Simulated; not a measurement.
## Ca3GeN, single run

The input file (plane waves):

```yaml
crystal:
  lattice:
    - [4.868883, 0.0, 0.0]
    - [0.0, 4.868883, 0.0]
    - [0.0, 0.0, 4.868883]
  atoms:
    - { symbol: "N", position: [0.0, 0.0, 0.0] }
    - { symbol: Ge, position: [0.5, 0.5, 0.5] }
    - { symbol: Ca, position: [0.0, 0.5, 0.5] }
    - { symbol: Ca, position: [0.5, 0.0, 0.5] }
    - { symbol: Ca, position: [0.5, 0.5, 0.0] }
  symmetry: { detect: false }
kpoints:
  mp_grid: { grid: [4, 4, 4], shift: [0, 0, 0] }
magnetization:
  spin_polarized: false
scf:
  occupations: { method: fermi_dirac, width: 0.014 }
  mixing: { preconditioner: local_kerker }
hamiltonian:
  pseudopotentials: { kind: paw }
  xc: r2scan
basis:
  ecutwfc: 500
  xc_grid: 3
output:
  forces: true
  stress: true
  eigenvalues: true
```

The command:

```bash
dft run input.yaml --threads 1 --pin off --max-ram 2560MiB --backend cpu --events-out ev --progress --plain --runs-dir out
```

Origin of the cell: a known structure type with other elements, at an estimated volume, so it need not be a known compound.

Output (shortened):

```
SCF iter   1: F=—  HF=-10147.335564 eV  Δρ=7.24e-3  dr2=1.00e-1  dr2_τ=5.20e-2
SCF iter   2: F=—  HF=-10147.517716 eV  Δρ=5.49e-3  dr2=4.30e-2  dr2_τ=4.44e-3  defer=45
SCF iter   3: F=—  HF=-10147.513434 eV  Δρ=2.84e-3  dr2=2.08e-2  dr2_τ=1.91e-3  defer=9
SCF iter   4: F=—  HF=-10147.510238 eV  Δρ=8.90e-4  dr2=9.86e-4  dr2_τ=1.44e-4  defer=9
SCF iter   5: F=—  HF=-10147.510184 eV  Δρ=3.03e-4  dr2=7.61e-5  dr2_τ=9.87e-6  defer=9
SCF iter   6: F=—  HF=-10147.510206 eV  Δρ=7.57e-5  dr2=6.94e-6  dr2_τ=4.37e-7  defer=9
SCF iter   7: F=—  HF=-10147.510208 eV  Δρ=1.25e-5  dr2=1.97e-7  dr2_τ=1.64e-8  defer=9
SCF iter   8: F=-10147.510208 eV  HF=-10147.510208 eV  Δρ=2.57e-6  dr2=9.00e-9  dr2_τ=1.60e-9
SCF 1 converged in 8 iterations: F = -10147.510208 eV  dr2 = 9.00e-9
SCF converged after 8 iterations
Free energy (F): -10147.510208 eV
Harris-Foulkes:  -10147.510208 eV  (|F-HF|=2.80e-9)
Internal energy: -10147.506350 eV  (E = F + TS)
E sigma→0 (E₀):  -10147.508279 eV
Entropy (-TS):   -0.003858 eV (-0.772 meV/atom)
Fermi energy:    6.918757 eV
--- Per-component energies (eV) ---
  E_band       = -598.855315
  E_kinetic    = 1086.699353
  E_local      = -5575.078922  (includes V_loc(G=0)·N_el)
  E_nonlocal   = 656.610361
  E_hartree    = 2225.691102
  E_xc         = -543.072451
  E_vxc        = -741.046775  (∫ρ·V_xc dr)
  E_paw        = -4750.213616  (= ΣΔE_a)
  E_vpaw       = -522.285136  (= ΣTr[D̂ρ^β])
  E_aug_tail   = 0.000018  (compensation charges beyond the density's cutoff)
  E_vtau       = 44.862751  (kinetic-family band-sum trace: ∫τ·v_τ [+ j·A + Jᵃ·Aᵃ] dr)
  E_ewald      = -3246.364868
  E_core_change = -1.777326  (= ΣΔE_core)
  E_smearing   = -0.003858  (= −TS)
  Σ components = -10147.510208   (vs F -10147.510208, Δ=0.00e0)
--- Forces (eV/Å), atoms counted from 1 ---
  atom   1  N     -0.000000     0.000000    -0.000000
  atom   2  Ge     0.000000     0.000000    -0.000000
  atom   3  Ca    -0.000000     0.000000     0.000000
  atom   4  Ca     0.000000    -0.000000    -0.000000
  atom   5  Ca     0.000000     0.000000     0.000000
  max |Σ_I F_I| component: 6.62e-8 eV/Å
--- Stress (GPa, compression-positive) ---
       18.917955      -0.000000      -0.000000
       -0.000000      18.917955      -0.000000
       -0.000000      -0.000000      18.917955
  P = ⅓ Tr σ = 18.9180 GPa (189.180 kbar)
```

Caveats: no moments, though an odd count or open d shells may carry them; the k mesh is coarse if the cell is a metal.

It ran for 24 s on 1 thread of Intel(R) Xeon(R) Platinum 8259CL CPU @ 2.50GHz (Skylake/Cascade Lake) (shared host), peak memory 0.6 GiB, from the program's own first density.
